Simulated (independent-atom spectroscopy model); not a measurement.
Model calculation of the refractive index n = 1 − δ + i β from Henke atomic scattering factors, independent atoms; the tables cover 30 eV to 30 keV.

The intended calculation: Li₃CuS₃, density 2.295 g/cm³, photon energy 1486.7 eV.

Problem. The run returned δ = 1.935e-05 and β = 3.159e-06. What was wrong with the input?

Solution. The density was typed ten times too small, and δ and β scale with it. The sound input gives δ = 1.935e-04 and β = 3.159e-05. The typed input was:

```yaml
formula: Li3CuS3
density: 0.2295   # g/cm3
photon_energy: 1486.7   # eV
```
